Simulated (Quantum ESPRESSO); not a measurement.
Field gradients of Rb2GeF6 from the PAW reconstruction of the field gradient on a scalar-relativistic PBE ground state (a modified build of Quantum ESPRESSO, JTH datasets), 22.5 Ha, k-mesh 5×5×5 through Γ:

```
Rb2F6Ge
1.0
    5.81856     0.00000     0.00000
   -2.90928     5.03902     0.00000
    0.00000     0.00000     4.74975
Rb Ge F
2 1 6
Direct
  0.33333   0.66667   0.69847
  0.66667   0.33333   0.30153
  0.00000   0.00000   0.00000
  0.85117   0.14883   0.79411
  0.14883   0.85117   0.20589
  0.85117   0.70235   0.79411
  0.14883   0.29765   0.20589
  0.29765   0.14883   0.79411
  0.70235   0.85117   0.20589
```
The cell was made here from a computed Materials Project entry: F4 and its equivalents moved by 0.04 Å along (0.04, -0.02, 1.00), space group kept. The parent is Rb2GeF6 in P-3m1; whether this form has been observed was not checked. Stability against distortions was not tested.

Vzz is the sum of three terms, each taken along its main axis: the smooth valence density, the ions (nucleus and frozen core) with the augmentation charges of all other spheres, and the all-electron minus smooth density in the atom's own sphere. The split hangs on the datasets.  Cores are frozen. Against all-electron runs on small test molecules, this scheme's |Vzz| missed by −6 to +4 % (−29 % in KF) on F. Rb, Ge had no test against all-electron runs.

```
site                        smooth valence density  ions and other spheres  own sphere  Vzz (a.u.)
--------------------------  ----------------------  ----------------------  ----------  ----------
Rb (atoms 1, 2)                              0.043                  -0.040           ?           ?
Ge (atom 3)                                  0.106                  -0.099           ?           ?
F (atoms 4, 5, 6, 7, 8, 9)                  -0.086                   0.329           ?           ?
```

Task: Fill in the missing entries.

Result: 
- Rb (atoms 1, 2), own sphere: 0.101
- Rb (atoms 1, 2), Vzz (a.u.): 0.103
- Ge (atom 3), own sphere: 0.192
- Ge (atom 3), Vzz (a.u.): 0.199
- F (atoms 4, 5, 6, 7, 8, 9), own sphere: 1.126
- F (atoms 4, 5, 6, 7, 8, 9), Vzz (a.u.): 1.369
